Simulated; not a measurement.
SrIn2Se4: reading a single point

```
In Sr Se
1.0
     3.18256    5.48731    0.00000
     3.18256   -5.48731    0.00000
     0.00000    0.00000  -10.98690
In Sr Se
4 2 8
Direct
  0.23190 0.76330 0.00000
  0.76810 0.23670 0.00000
  0.76330 0.23190 0.50000
  0.23670 0.76810 0.50000
  0.50000 0.50000 0.75000
  0.50000 0.50000 0.25000
  0.65770 0.79450 0.00000
  0.34230 0.20550 0.00000
  0.79450 0.65770 0.50000
  0.20550 0.34230 0.50000
  0.50000 0.00000 0.68360
  0.00000 0.50000 0.81640
  0.50000 0.00000 0.31640
  0.00000 0.50000 0.18360
```

The numbers come from plane-wave PAW DFT: PBEsol, no spin polarisation, 420 eV, 5×5×3 Γ-centred k points, gaussian occupations (width 0.0215 eV). Nothing was relaxed.

Stress: The pressure is 2.8 GPa (compression positive), so with the atoms held at these fractions the cell would first expand. The principal stresses 1.4, 1.6, 5.5 GPa differ, so its shape would change too.
Charges: Bader charges in e: Sr +1.48, In +0.97, Se -0.86. In the mean Sr gives up most and Se takes most.
Electronic structure: The gap is 1.70 eV, direct at the points sampled.
Band edges: Within 0.7 eV of the edges, the states project mainly on Se p (92 %) below the gap and on In s (41 %) and Se p (38 %) above it.
Formation energy: -0.96 eV an atom against the elements' usual phases (free molecules for gases, crystals otherwise, with no correction for O₂ or N₂), so it is bound against them; other compounds may still compete. Relaxing would lower it.

Origin: a known structure type with other elements, at an estimated volume, so it need not be a known compound.

Time and hardware: the run behind this (14 atoms in its input) took 6 min (wall time) on one thread (processor not recorded). The program was a development build.
